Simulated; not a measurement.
A run. Input:

Input:
```yaml
crystal:
  lattice:
    - [4.8712554422, 0.0, 0.0]
    - [-2.4356277211, 4.2186309612, 0.0]
    - [0.0, 0.0, 5.4604171645]
  atoms:
    - { symbol: Sr, position: [0.0, 0.0, 0.0] }
    - { symbol: As, position: [0.3333333333, 0.6666666667, 0.5] }
    - { symbol: As, position: [0.6666666667, 0.3333333333, 0.5] }
    - { symbol: O, position: [0.0, 0.6171050491, 0.6900030279] }
    - { symbol: O, position: [0.0, 0.3828949509, 0.3099969721] }
    - { symbol: O, position: [0.3828949509, 0.3828949509, 0.6900030279] }
    - { symbol: O, position: [0.6171050491, 0.6171050491, 0.3099969721] }
    - { symbol: O, position: [0.6171050491, 0.0, 0.6900030279] }
    - { symbol: O, position: [0.3828949509, 0.0, 0.3099969721] }
kpoints:
  mp_grid: { grid: [7, 7, 5] }
  band_path:
    path:
      - [[0.0, 0.0, 0.0], [0.5, 0.0, 0.0], [0.3333333333, 0.3333333333, 0.0], [0.0, 0.0, 0.0], [0.0, 0.0, 0.5], [0.5, 0.0, 0.5], [0.3333333333, 0.3333333333, 0.5], [0.0, 0.0, 0.5]]  # Γ-M-K-Γ-A-L-H-A
      - [[0.5, 0.0, 0.5], [0.5, 0.0, 0.0]]  # L-M
      - [[0.3333333333, 0.3333333333, 0.5], [0.3333333333, 0.3333333333, 0.0], [0.3333333333, 0.3333333333, -0.5]]  # H-K-H_2
      - [VBM, CBM]
    npoints: 11
hamiltonian:
  xc: r2scan
  pseudopotentials: { kind: paw }
scf:
  n_extra_bands: 18
  convergence: { dr2_threshold: 0.0000000001 }
  occupations: { method: fixed }
checkpoint: { write: static.run }
output:
  forces: true
  stress: true
  eigenvalues: true
  cutoff_correction: 700 eV
  dos:
    e_range: [-15.0, 12.0]
    de: 0.05
    nscf_kmesh: { grid: [10, 10, 8] }
    projected: { site_lists: { cell: [As, O, Sr] } }
```

Output (shortened):

```
Pseudopotential: Sr, paw, valence charge 10
Pseudopotential: As, paw, valence charge 15
Pseudopotential: O, paw, valence charge 6
Functional definition: r2SCAN
Crystal: 9 atoms, lattice volume = 112.212 Å³
Basis set: ecut = 500 eV, 2845 PW (Γ), exchange–correlation on 144×144×160 points (64 copies of the dense FFT grid, shifted against one another)
Bands: 56, of which v1, the nominal top of the filled ones, is band 38 counted from 1 (37 counted from 0)
Symmetry: 12 space group operations
Space group: P-31m (ITA 162), of the structure as read, at distance tolerance 4.8e-5 Å
k-points: 32 of 245
SCF iter   1: F=—  HF=-16697.349560 eV  |F-HF|=—  |Δ(HF+E_count)|=         —  Δρ=8.49e-3  dr2=6.36e-2  dr2_τ=4.93e-1  ethr=1.77e-3  ⟨swp⟩=5.1  Hψ=6654  notcnv=0  defer=507
preconditioner: auto → Resta (q_TF=auto, 2.557 Å⁻¹)
SCF iter   2: F=—  HF=-16697.573825 eV  |F-HF|=—  |Δ(HF+E_count)|=   2.24e-1  Δρ=4.96e-3  dr2=1.41e-2  dr2_τ=1.51e-3  ethr=8.36e-5  ⟨swp⟩=2.6  Hψ=3026  notcnv=0  defer=512
SCF iter   3: F=—  HF=-16697.574669 eV  |F-HF|=—  |Δ(HF+E_count)|=   8.43e-4  Δρ=1.01e-3  dr2=6.49e-4  dr2_τ=1.18e-4  ethr=1.86e-5  ⟨swp⟩=2.0  Hψ=2005  notcnv=0  defer=512
SCF iter   4: F=—  HF=-16697.574798 eV  |F-HF|=—  |Δ(HF+E_count)|=   1.29e-4  Δρ=1.86e-4  dr2=2.41e-5  dr2_τ=3.32e-6  ethr=8.54e-7  ⟨swp⟩=2.0  Hψ=2308  notcnv=0  defer=512
SCF iter   5: F=—  HF=-16697.574809 eV  |F-HF|=—  |Δ(HF+E_count)|=   1.09e-5  Δρ=4.40e-5  dr2=2.34e-6  dr2_τ=1.71e-7  ethr=3.17e-8  ⟨swp⟩=2.0  Hψ=2322  notcnv=0  defer=451
SCF iter   6: F=—  HF=-16697.574808 eV  |F-HF|=—  |Δ(HF+E_count)|=   1.26e-6  Δρ=1.49e-5  dr2=2.63e-7  dr2_τ=2.19e-8  ethr=3.08e-9  ⟨swp⟩=2.0  Hψ=2642  notcnv=0  defer=381
SCF iter   7: F=—  HF=-16697.574808 eV  |F-HF|=—  |Δ(HF+E_count)|=   1.11e-7  Δρ=4.31e-6  dr2=2.31e-8  dr2_τ=1.03e-9  ethr=3.46e-10  ⟨swp⟩=2.0  Hψ=2576  notcnv=0  defer=381
SCF iter   8: F=—  HF=-16697.574808 eV  |F-HF|=—  |Δ(HF+E_count)|=   7.93e-9  Δρ=9.27e-7  dr2=1.30e-9  dr2_τ=6.20e-11  ethr=3.03e-11  ⟨swp⟩=2.0  Hψ=2642  notcnv=0  defer=381
SCF iter   9: F=-16697.574808 eV  HF=-16697.574808 eV  |F-HF|=3.64e-12  |Δ(HF+E_count)|=  7.28e-10  Δρ=1.43e-7  dr2=2.18e-11  dr2_τ=1.62e-12  ethr=1.00e-12  ⟨swp⟩=13.5  Hψ=12158  notcnv=0
SCF 1 converged in 9 iterations: F = -16697.574808 eV  dr2 = 2.18e-11
NSCF: frozen V_eff on 34 k-points
NSCF: frozen V_eff on 34 k-points
NSCF: frozen V_eff on 34 k-points
NSCF: frozen V_eff on 34 k-points
NSCF: frozen V_eff on 34 k-points
NSCF: frozen V_eff on 1 k-points
NSCF: frozen V_eff on 14 k-points
NSCF: frozen V_eff on 17 k-points
NSCF: frozen V_eff on 14 k-points
NSCF: frozen V_eff on 12 k-points
NSCF: frozen V_eff on 20 k-points
NSCF: frozen V_eff on 7 k-points
NSCF: frozen V_eff on 125 k-points
NSCF: frozen V_eff on 94 k-points
SCF converged after 9 iterations
Free energy (F): -16697.574808 eV
Harris-Foulkes:  -16697.574808 eV  (|F-HF|=3.64e-12)
Internal energy: -16697.574808 eV  (E = F + TS)
E sigma→0 (E₀):  -16697.574808 eV
Estimated correction to a cutoff of 700 eV: -0.030748 eV
Fermi energy:    6.393116 eV
--- Per-component energies (eV) ---
  E_band       = -715.744202
  E_kinetic    = 1519.957866
  E_local      = -8013.029232  (includes V_loc(G=0)·N_el)
  E_nonlocal   = -836.978866
  E_hartree    = 3695.277433
  E_xc         = -751.678901
  E_vxc        = -982.184796  (∫ρ·V_xc dr)
  E_paw        = -7390.051484  (= ΣΔE_a)
  E_vpaw       = 145.657808  (= ΣTr[D̂ρ^β])
  E_aug_tail   = 0.006112  (compensation charges beyond the density's cutoff)
  E_vtau       = 60.272084  (kinetic-family band-sum trace: ∫τ·v_τ [+ j·A + Jᵃ·Aᵃ] dr)
  E_ewald      = -4917.825238
  E_core_change = -3.252498  (= ΣΔE_core)
  E_smearing   =  0.000000  (= −TS)
  E_closure    = 0.000000  (closes the sum)
  Σ components = -16697.574808   (vs F -16697.574808, Δ=0.00e0)
  [band-id]    e_kinetic+e_local+e_nonlocal+2·e_hartree+e_vxc+e_vpaw+e_augmentation_tail+e_vtau = -715.744159   (vs E_band -715.744202, Δ=4.31e-5)
--- Forces (eV/Å), atoms counted from 1 ---
  atom   1  Sr     0.00000000     0.00000000     0.00000000
  atom   2  As     0.00000000     0.00000000     0.00000000
  atom   3  As     0.00000000     0.00000000     0.00000000
  atom   4  O      0.00007863    -0.00013619    -0.00010155
  atom   5  O     -0.00007863     0.00013619     0.00010155
  atom   6  O      0.00007863     0.00013619    -0.00010155
  atom   7  O     -0.00007863    -0.00013619     0.00010155
  atom   8  O     -0.00015726     0.00000000    -0.00010155
  atom   9  O      0.00015726     0.00000000     0.00010155
  max |Σ_I F_I| component: 1.18e-17 eV/Å
--- Stress (GPa, compression-positive) ---
       -0.001976       0.000000       0.000000
        0.000000      -0.001976       0.000000
        0.000000       0.000000      -0.000453
  P = ⅓ Tr σ = -0.0015 GPa (-0.015 kbar)
--- Band table (eV; the first three rows and the last of 32) ---
  k-point 0: bands = ["-29.9043", "-29.9043", "-29.8856", "-29.8856", "-29.8108", "-29.8035", "-29.8035", "-29.7914", "-29.7914", "-29.7787", "-25.9965", "-15.1361", "-12.1218", "-12.0205", "-12.0205", "-10.6965", "-10.6965", "-7.3466", "-7.3466", "-7.2024", …
  k-point 1: bands = ["-29.9043", "-29.9043", "-29.8856", "-29.8856", "-29.8108", "-29.8036", "-29.8036", "-29.7914", "-29.7914", "-29.7787", "-25.9962", "-15.1481", "-12.0862", "-12.0280", "-12.0280", "-10.6719", "-10.6719", "-7.3854", "-7.3854", "-7.2750", …
  k-point 2: bands = ["-29.9043", "-29.9043", "-29.8856", "-29.8856", "-29.8108", "-29.8035", "-29.8035", "-29.7914", "-29.7914", "-29.7787", "-25.9959", "-15.1672", "-12.0397", "-12.0397", "-12.0280", "-10.6317", "-10.6317", "-7.4483", "-7.4483", "-7.3905", …
  k-point 31: bands = ["-29.9343", "-29.9003", "-29.8871", "-29.8514", "-29.8233", "-29.8119", "-29.8097", "-29.7826", "-29.7825", "-29.7751", "-25.9934", "-14.1547", "-13.6276", "-12.2691", "-11.4869", "-11.2416", "-10.6845", "-7.4103", "-7.3754", "-7.1468", …
```

Cost: around 4 core-minutes (rough) on shared cores.

The workflow started from a Materials Project entry (that database holds measured and hypothetical structures alike); the Crystallography Open Database copy checked does not list it. Its standing as an ambient phase is unchecked. The cell was relaxed with r²SCAN under the symmetry of its start; its stability against distortions is not shown here. Scalar-relativistic: spin–orbit coupling is off unless named, which matters more the heavier the elements.

Potentials: the later of the program's two PAW sets.

The program is a plane-wave DFT code.
